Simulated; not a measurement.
Consider the following.

VCu3S4:
```
CELL_PARAMETERS angstrom
      5.45815     0.00000     0.00000
      0.00000     5.45815     0.00000
      0.00000     0.00000     5.45815
ATOMIC_POSITIONS crystal
  V  0.00000 0.00000 0.00000
  Cu 0.50000 0.00000 0.00000
  Cu 0.00000 0.00000 0.50000
  Cu 0.00000 0.50000 0.00000
  S  0.23073 0.23073 0.23073
  S  0.23073 0.76927 0.76927
  S  0.76927 0.23073 0.76927
  S  0.76927 0.76927 0.23073
```

This is the HSE06-relaxed structure.

**Question.** All from plane-wave PAW HSE06, unless another level is named. Predict the smallest direct gap on the standard path.

**Answer.** 2.39 eV.

**Question.** And the band gap?

**Answer.** 2.05 eV (indirect).

**Question.** And the valence-band maximum?

**Answer.** at R.

**Question.** And the conduction-band minimum?

**Answer.** at X (3 equivalent valleys).

Space group P-43m. The cell is a constructed one: a structure type filled with these elements; the Crystallography Open Database files this formula in space group No. 215, but the cells were not matched. Its standing as an ambient phase is unchecked. The HSE06 relaxation kept the symmetry of its start; its stability against distortions is not shown here. The workflow began spin-polarised and lost its moments. The hybrid was solved on a coarse mesh, the path and, where they were found, the r²SCAN edge points; its band edges are the extreme levels among these.

Potentials: the later of the program's two PAW sets.
